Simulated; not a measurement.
A starting guess for Bi₂CuTe₃:

```
CELL_PARAMETERS angstrom
      4.40000     0.00000     0.00000
     -2.20000     3.81051     0.00000
      0.00000     0.00000    10.08774
ATOMIC_POSITIONS crystal
  Te 0.33333 0.66667 0.63531
  Bi 0.66667 0.33333 0.79660
  Te 0.00000 0.00000 0.00000
  Bi 0.33333 0.66667 0.20340
  Te 0.66667 0.33333 0.36469
  Cu 0.00000 0.00000 0.50000
```

Question: What pressure and largest force component does plane-wave PAW r²SCAN+D4 find here?

Answer: 2.3 GPa and 1.20 eV/Å.

Question: Cell and atoms are relaxed under the start's symmetry. What changes?

Answer: The volume grows by 0.7 % and the energy changes by -61 meV/atom; space group P-3m1. Structure at the end of this first relaxation, on a coarse k-mesh:
```
CELL_PARAMETERS angstrom
      4.19546     0.00000     0.00000
     -2.09773     3.63337     0.00000
      0.00000     0.00000    11.17648
ATOMIC_POSITIONS crystal
  Te 0.33333 0.66667 0.62991
  Bi 0.66667 0.33333 0.81074
  Te 0.00000 0.00000 0.00000
  Bi 0.33333 0.66667 0.18926
  Te 0.66667 0.33333 0.37009
  Cu 0.00000 0.00000 0.50000
```

The cell is a constructed one: Bi₂Te₃, stacked with one layer a period, with one Cu per cell intercalated between the layers; neither database checked (COD, Materials Project) lists it. Whether it is the stable phase at ambient conditions was not checked. The r²SCAN+D4 relaxation kept the symmetry of its start; its stability against distortions is not shown here. No spin polarisation was allowed. Scalar-relativistic: spin–orbit coupling is off unless named, which matters more the heavier the elements.

Potentials: the later of the program's two PAW sets.
